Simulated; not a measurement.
Here is the system:

C$_{12}$H$_{4}$CuO$_{4}$:
```
CELL_PARAMETERS angstrom
     15.64361    10.83299     0.00000
    -15.64361    10.83299     0.00000
     -0.19165     0.00000     3.79361
ATOMIC_POSITIONS crystal
  C  0.73788 0.32875 0.13900
  C  0.60251 0.26355 0.95866
  C  0.66898 0.39805 0.76841
  C  0.26212 0.67125 0.86100
  C  0.39749 0.73645 0.04134
  C  0.33102 0.60195 0.23159
  C  0.39805 0.66898 0.23159
  C  0.32875 0.73788 0.86100
  C  0.26355 0.60251 0.04134
  C  0.60195 0.33102 0.76841
  C  0.67125 0.26212 0.13900
  C  0.73645 0.39749 0.95866
  C  0.80327 0.32920 0.32399
  C  0.53774 0.19960 0.97406
  C  0.66755 0.46251 0.58280
  C  0.19673 0.67080 0.67601
  C  0.46226 0.80040 0.02594
  C  0.33245 0.53749 0.41720
  C  0.46251 0.66755 0.41720
  C  0.32920 0.80327 0.67601
  C  0.19960 0.53774 0.02594
  C  0.53749 0.33245 0.58280
  C  0.67080 0.19673 0.32399
  C  0.80040 0.46226 0.97406
  H  0.80646 0.27943 0.46396
  H  0.48519 0.19821 0.84537
  H  0.71640 0.51384 0.57532
  H  0.19354 0.72057 0.53604
  H  0.51481 0.80179 0.15463
  H  0.28360 0.48616 0.42468
  H  0.51384 0.71640 0.42468
  H  0.27943 0.80646 0.53604
  H  0.19821 0.48519 0.15463
  H  0.48616 0.28360 0.57532
  H  0.72057 0.19354 0.46396
  H  0.80179 0.51481 0.84537
  C  0.86672 0.39449 0.34928
  C  0.53694 0.13428 0.16279
  C  0.60311 0.46420 0.39456
  C  0.13328 0.60551 0.65072
  C  0.46306 0.86572 0.83721
  C  0.39689 0.53580 0.60544
  C  0.46420 0.60311 0.60544
  C  0.39449 0.86672 0.65072
  C  0.13428 0.53694 0.83721
  C  0.53580 0.39689 0.39456
  C  0.60551 0.13328 0.34928
  C  0.86572 0.46306 0.16279
  O  0.92668 0.39919 0.53361
  O  0.47869 0.07369 0.18274
  O  0.59960 0.52187 0.21288
  O  0.07332 0.60081 0.46639
  O  0.52131 0.92631 0.81726
  O  0.40040 0.47813 0.78712
  O  0.52187 0.59960 0.78712
  O  0.39919 0.92668 0.46639
  O  0.07369 0.47869 0.81726
  O  0.47813 0.40040 0.21288
  O  0.60081 0.07332 0.53361
  O  0.92631 0.52131 0.18274
  Cu 0.00000 0.50000 0.50000
  Cu 0.50000 0.00000 0.50000
  Cu 0.50000 0.50000 0.00000
```
The run is spin-polarised, in the one order tried: ferromagnetic.

This is the PBE+D3(BJ)-relaxed structure.

All from DFT-PBE+D3(BJ) with PAW potentials, unless another level is named. Estimate the Bader charges.

C -0.03 to +0.73, H +0.08, O -1.06, Cu +1.11 to +1.14 e.

Space group C2/m. A made-up cell: these elements were put on the sites of a structure type; neither database checked (COD, Materials Project) lists it. Whether it is the stable phase at ambient conditions was not checked. Symmetry was held in the PBE+D3(BJ) relaxation; its stability against distortions is not shown here. Magnetic state: ferromagnetic, the only order run, not a proven ground state. No Hubbard U is applied.

Potentials: the later of the program's two PAW sets.
